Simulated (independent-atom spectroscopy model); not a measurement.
## X-ray reflectivity of Be / Si

Calculated: specular X-ray reflectivity by Parratt recursion with Névot-Croce roughness and Henke factors; no beam divergence or background; θ is the grazing angle of incidence, not 2θ. Photon energy 8047.8 eV; layers from the top.

| layer | density (g/cm³) | thickness (nm) | roughness of its top (nm) |
| --- | --- | --- | --- |
| Be | 1.77 | 12.3 | 0.82 |
| Si | 2.33 | substrate | 0.85 |

```csv
θ (°),log₁₀ R
0.1,0.00
0.15,0.00
0.2,-0.02
0.25,-2.54
0.3,-2.08
0.35,-1.97
0.4,-2.15
0.45,-2.49
0.5,-3.01
0.55,-3.78
0.6,-3.89
0.65,-3.56
0.7,-3.49
0.75,-3.60
0.8,-3.86
0.85,-4.31
0.9,-4.96
0.95,-4.99
1,-4.68
1.05,-4.59
1.1,-4.68
1.15,-4.91
1.2,-5.33
1.25,-5.92
1.3,-6.02
1.35,-5.73
1.4,-5.63
1.45,-5.70
1.5,-5.92
1.55,-6.31
1.6,-6.86
1.65,-7.07
1.7,-6.82
1.75,-6.71
1.8,-6.77
1.85,-6.98
1.9,-7.35
1.95,-7.87
2,-8.17
2.05,-7.97
2.1,-7.87
2.15,-7.92
2.2,-8.12
2.25,-8.47
2.3,-8.96
```

The reflectivity stays below one half from 0.25° on. Away from its ends the grid shows 6 minima deeper than 0.02 in log₁₀ R, and log₁₀ R is -9.0 at 2.3°.
